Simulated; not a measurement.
CuCl (zinc blende, space group No. 216), a = 5.357 Å, b = 5.357 Å, c = 5.357 Å, α = 90.00°, β = 90.00°, γ = 90.00°; the cell used has 2 atoms.

Relaxed with r²SCAN.

Q: Which orbitals make up the states near the band edges in plane-wave PAW r²SCAN?

A: Top 1 eV of the valence band: Cu 3d 83 %, Cl 3p 15 %. Bottom 1 eV of the conduction band: Cu 4s 69 %, Cl 3s 19 %, Cl 3p 9 %. Projections are on Löwdin-orthogonalised atomic valence shells; empty p or d shells of many metals are not among them.

Q: Tabulate the density of states.

A: States/eV per cell of 2 atoms, in 0.25 eV bins, energy from the valence-band maximum.

```
E (eV)  total  Cu 3d  Cl 3p  Cu 4s
------  -----  -----  -----  -----
-7.20    0.00   0.00   0.00   0.00
-6.95    1.16   0.04   0.95   0.17
-6.70    4.27   0.19   3.42   0.62
-6.45    1.58   0.10   1.24   0.22
-6.20    0.99   0.11   0.81   0.06
-5.95    1.99   0.20   1.69   0.07
-5.70    2.49   0.29   2.12   0.05
-5.45    8.16   1.17   6.89   0.02
-5.20    3.35   0.70   2.64   0.00
-4.95    0.00   0.00   0.00   0.00
-4.70    0.00   0.00   0.00   0.00
-4.45    0.00   0.00   0.00   0.00
-4.20    0.00   0.00   0.00   0.00
-3.95    0.00   0.00   0.00   0.00
-3.70    0.00   0.00   0.00   0.00
-3.45    0.00   0.00   0.00   0.00
-3.20    0.00   0.00   0.00   0.00
-2.95    0.00   0.00   0.00   0.00
-2.70    0.00   0.00   0.00   0.00
-2.45    0.00   0.00   0.00   0.00
-2.20    0.00   0.00   0.00   0.00
-1.95    0.00   0.00   0.00   0.00
-1.70    8.98   8.77   0.06   0.02
-1.45   10.94  10.68   0.10   0.04
-1.20    4.40   4.08   0.20   0.01
-0.95    5.60   4.97   0.50   0.02
-0.70    5.86   4.90   0.84   0.02
-0.45    2.83   2.24   0.53   0.02
-0.20    1.28   0.97   0.30   0.01
0.05     0.10   0.07   0.03   0.00
0.30     0.00   0.00   0.00   0.00
0.55     0.00   0.00   0.00   0.00
0.80     0.00   0.00   0.00   0.00
1.05     0.00   0.00   0.00   0.00
1.30     0.03   0.00   0.00   0.02
1.55     0.05   0.00   0.00   0.03
1.80     0.07   0.00   0.01   0.05
2.05     0.10   0.00   0.01   0.07
2.30     0.12   0.00   0.02   0.08
2.55     0.16   0.00   0.02   0.11
2.80     0.21   0.00   0.03   0.14
3.05     0.28   0.00   0.04   0.18
3.30     0.43   0.00   0.05   0.28
3.55     0.63   0.01   0.07   0.39
3.80     0.95   0.01   0.09   0.45
4.05     1.04   0.02   0.09   0.45
4.30     1.08   0.02   0.10   0.45
4.55     1.05   0.02   0.09   0.42
4.80     0.96   0.01   0.09   0.37
5.05     1.07   0.01   0.11   0.38
5.30     1.04   0.01   0.11   0.32
5.55     1.65   0.01   0.17   0.53
5.80     1.74   0.02   0.11   0.33
```

Space group F-43m (zinc blende). The r²SCAN relaxation kept the symmetry of its start; phonons on a q-mesh show no instability. No spin polarisation was allowed.

Potentials: the later of the program's two PAW sets.
